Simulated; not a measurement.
A starting guess for P:

```
CELL_PARAMETERS angstrom
      1.65680    -5.23900     0.00000
      1.65680     5.23900     0.00000
      0.00000     0.00000     4.37630
ATOMIC_POSITIONS crystal
  P  0.39832 0.60168 0.58056
  P  0.60168 0.39832 0.41944
  P  0.89832 0.10168 0.91944
  P  0.10168 0.89832 0.08056
```

Q: What pressure and largest force component does plane-wave PAW PBE+D3(BJ) find here?

A: -0.9 GPa and 0.11 eV/Å.

Q: Cell and atoms are relaxed under the start's symmetry. What changes?

A: The volume shrinks by 7.5 % and the energy changes by -9 meV/atom; space group Cmce. Structure at the end of this first relaxation, on a coarse k-mesh:
```
CELL_PARAMETERS angstrom
      1.66022    -5.08003     0.00000
      1.66022     5.08003     0.00000
      0.00000     0.00000     4.16736
ATOMIC_POSITIONS crystal
  P  0.39328 0.60672 0.57174
  P  0.60672 0.39328 0.42826
  P  0.89328 0.10672 0.92826
  P  0.10672 0.89328 0.07174
```

Symmetry was held in the PBE+D3(BJ) relaxation.

Potentials: the earlier of the program's two PAW sets.
